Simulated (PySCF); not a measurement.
What different calculations give for OSn (SMILES [O]=[Sn])

**Molecular properties.** Dipole moment: 4.75 D (CAM-B3LYP/def2-TZVPD, PySCF) [1]. Dipole moment: 5.30 D (HF/def2-TZVPD, PySCF) [2]. Dipole moment: 4.94 D (M06-2X/def2-TZVPD, PySCF) [1]. Dipole moment: 4.07 D (PBE/def2-TZVPD, PySCF) [1]. Dipole moment: 4.60 D (ωB97X/def2-TZVPD, PySCF) [2]. Highest occupied level: -9.04 eV (CAM-B3LYP/def2-TZVPD, PySCF) [1]. Highest occupied level: -10.46 eV (HF/def2-TZVPD, PySCF) [2]. Highest occupied level: -8.85 eV (M06-2X/def2-TZVPD, PySCF) [1]. Highest occupied level: -6.50 eV (PBE/def2-TZVPD, PySCF) [1]. Highest occupied level: -9.97 eV (ωB97X/def2-TZVPD, PySCF) [2]. Mean static polarisability: 41.9 bohr³ (CAM-B3LYP/def2-TZVPD, PySCF) [1]. Mean static polarisability: 40.4 bohr³ (HF/def2-TZVPD, PySCF) [2]. Mean static polarisability: 42.6 bohr³ (M06-2X/def2-TZVPD, PySCF) [1]. Mean static polarisability: 44.3 bohr³ (PBE/def2-TZVPD, PySCF) [1]. Mean static polarisability: 41.5 bohr³ (ωB97X/def2-TZVPD, PySCF) [2]. Orbital gap: 7.52 eV (CAM-B3LYP/def2-TZVPD, PySCF) [1]. Orbital gap: 10.59 eV (HF/def2-TZVPD, PySCF) [2]. Orbital gap: 7.28 eV (M06-2X/def2-TZVPD, PySCF) [1]. Orbital gap: 3.42 eV (PBE/def2-TZVPD, PySCF) [1]. Orbital gap: 9.46 eV (ωB97X/def2-TZVPD, PySCF) [2].

[1] gas phase, geometry PBE-D3(BJ)/def2-TZVP. [2] gas phase, geometry PBE0-D3(BJ)/def2-TZVP.

Read each number with its level of theory.
